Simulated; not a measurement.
Ga2O3:
Space group C2/m (No. 12); a = 12.4554 Å, b = 3.0833 Å, c = 5.8773 Å, α = γ = 90.00°, β = 103.70°

```json
[
 {"atom": "Ga", "site": "4i", "symmetry": "m", "x": "0.1585", "y": "0.5000", "z": "0.3142"},
 {"atom": "Ga", "site": "4i", "symmetry": "m", "x": "0.0899", "y": "0.0000", "z": "0.7947"},
 {"atom": "O", "site": "4i", "symmetry": "m", "x": "0.4960", "y": "0.0000", "z": "0.2567"},
 {"atom": "O", "site": "4i", "symmetry": "m", "x": "0.1737", "y": "0.0000", "z": "0.5643"},
 {"atom": "O", "site": "4i", "symmetry": "m", "x": "0.1635", "y": "0.0000", "z": "0.1092"}
]
```
(The calculation used a cell of 10 atoms; values per cell refer to that cell.)

Relaxed at zero pressure with DFT-PBE with PAW potentials.

Q: The volume is raised by 9 % and shape and atoms relax at that volume. What pressure results, and how do the axes share the change?

A: -11.1 GPa; a 4.1 %, b 2.2 %, c 2.4 %; the energy rises by 37 meV/atom.

Q: The gap sampled on the k-mesh is 2.02 eV before. And after?

A: 1.38 eV.

Q: Give the new structure.

A: 
Space group C2/m (No. 12); a = 12.9659 Å, b = 3.1525 Å, c = 6.0204 Å, α = γ = 90.00°, β = 103.76°

| atom | site | symmetry | x | y | z |
|---|---|---|---|---|---|
| Ga | 4i | m | 0.1565 | 0.5000 | 0.3163 |
| Ga | 4i | m | 0.0883 | 0.0000 | 0.7941 |
| O | 4i | m | 0.4940 | 0.0000 | 0.2590 |
| O | 4i | m | 0.1752 | 0.0000 | 0.5695 |
| O | 4i | m | 0.1554 | 0.0000 | 0.1115 |

The phase is kept; no other phase was compared at this pressure.

The PBE relaxation kept the symmetry of its start. Spin–orbit coupling is left out wherever it is not named.

Potentials: the earlier of the program's two PAW sets.
